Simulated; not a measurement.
MoAs4Si2:
```
CELL_PARAMETERS angstrom
      3.61752     0.00000     0.00000
     -1.80876     3.13286     0.00000
      0.00000     0.00000    46.00000
ATOMIC_POSITIONS crystal
  As 0.33333 0.66667 0.39211
  Si 0.66667 0.33333 0.41632
  As 0.66667 0.33333 0.46751
  Mo 0.00000 0.00000 0.50000
  As 0.66667 0.33333 0.53249
  Si 0.66667 0.33333 0.58368
  As 0.33333 0.66667 0.60789
```
The layer is periodic in x and y and isolated along z.

Relaxed with PBE. Special points in fractions of this cell's reciprocal vectors: Γ (0.000, 0.000, 0.000); M (0.500, 0.000, 0.000); K (0.333, 0.333, 0.000).

**Question.** List the band energies nearest the valence-band maximum at these points for plane-wave PAW PBE.

**Answer.** In eV from the valence-band maximum; about four levels below and three above (degenerate sets whole), none deeper than 8.9 eV; points with the same levels are listed once.

```csv
k,below,above
Γ,-0.71 -0.71 -0.67 -0.67 -0.20,2.37 2.38 2.65 2.65
M,-2.15 -1.26 -0.85 -0.65,1.31 1.36 1.40
K,-1.86 -1.86 -1.75 0.00,0.60 1.00 1.94
```

Space group P-6m2 (MA2Z4 (prismatic core, outer Z over the empty site)-type). The layer was typed in or built on a layer type; whether it exists free-standing was not checked. Symmetry was held in the PBE relaxation; whether a distortion lowers the energy is not shown. No spin polarisation was allowed. Spin–orbit coupling is left out wherever it is not named.

Potentials: the later of the program's two PAW sets.
